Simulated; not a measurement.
LiC6 in space group P6/mmm (No. 191; Li on 1a, C on 6k) at seven volumes, DFT-PBEsol with PAW potentials, shape and atoms relaxed at each. One row is withheld.

```tsv
V (Å³/atom)	P (GPa)
7.644	7.48
7.896	4.57
8.148	?
8.400	0.01
8.652	-1.78
8.904	-3.26
9.156	-4.42
```

**Question.** Fit the shown pressures and predict the withheld one.

**Answer.** Third-order Birch–Murnaghan: P = (3/2)B₀(x^(7/2) − x^(5/2))[1 + (3/4)(B′ − 4)(x − 1)] with x = (V₀/V)^(2/3). Least squares on the six rows gives V₀ = 8.399 Å³/atom, B₀ = 63.46 GPa, B′ = 4.81. At V = 8.148, x = 1.0204 and P = 2.07 GPa. The run itself gave 2.14 GPa.

The workflow started from a Materials Project entry (that database holds measured and hypothetical structures alike); the Crystallography Open Database copy checked does not list it. Its standing as an ambient phase is unchecked. Symmetry was held in the PBEsol relaxation; its stability against distortions is not shown here.

Potentials: the earlier of the program's two PAW sets. The files were generated under PBE; for other functionals the program regenerates the frozen cores, and for LDA and PBEsol the local potential too.
